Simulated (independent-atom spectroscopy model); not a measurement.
**Ion backscattering of Sc₂PbSe₄**

Material: Sc₂PbSe₄, density 5.803 g/cm³ (from a DFT-relaxed cell). Calculated for a thin film: kinematic factor at the mean atomic weight, Rutherford cross section in the laboratory frame with L'Ecuyer screening, area = atoms × cross section. Energy loss, isotope splitting and nuclear resonances are left out, resolution is ideal, and atoms about as light as the ion give no peak.

Input settings:

```yaml
task: "rbs"
elements: ["Sc", "Pb", "Se"]
counts: [2, 1, 4]
density: 5.803   # g/cm^3
ion: "He"
ion_energy: 1.0   # MeV
scattering_angle: 170   # deg
```

Conditions: 1 MeV ⁴He ions, scattering angle 170°.

```tsv
energy (keV)	assignment	relative intensity	kinematic factor	cross section (b/sr)
702	Sc	13.3	0.7016	2.27
818	Se	70.2	0.8176	5.99
926	Pb	100.0	0.9262	34.1
```

Question: How do the shares of the listed intensity compare with the atomic fractions?

Answer: Pb: 54.5 % of the intensity, 14.3 % of the atoms; Se: 38.3 % of the intensity, 57.1 % of the atoms; Sc: 7.3 % of the intensity, 28.6 % of the atoms. The Rutherford cross section grows roughly as Z².
